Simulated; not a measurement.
A starting guess for Rh:

```xyz
1
Lattice="2.4860 0.0000 0.0000 0.0000 2.4860 0.0000 0.0000 0.0000 2.4860" Properties=species:S:1:pos:R:3 pbc="T T T"
Rh     0.0000     0.0000     0.0000
```

### Question
What pressure does r²SCAN (plane waves, PAW) find here?

### Answer
7.0 GPa.

### Question
Cell and atoms are relaxed under the start's symmetry. What changes?

### Answer
The volume grows by 3.2 % and the energy changes by -10 meV/atom; space group Pm-3m. Structure at the end of this first relaxation, on a 13×13×13 k-mesh:
```xyz
1
Lattice="2.5124 0.0000 0.0000 0.0000 2.5124 0.0000 0.0000 0.0000 2.5124" Properties=species:S:1:pos:R:3 pbc="T T T"
Rh     0.0000     0.0000     0.0000
```

The cell is a constructed one: a structure type filled with these elements; neither database checked (COD, Materials Project) lists it. It is not the phase usual at ambient conditions (space group No. 225). The r²SCAN relaxation kept the symmetry of its start; whether a distortion lowers the energy is not shown. The run is not spin-polarised.

Potentials: the later of the program's two PAW sets.
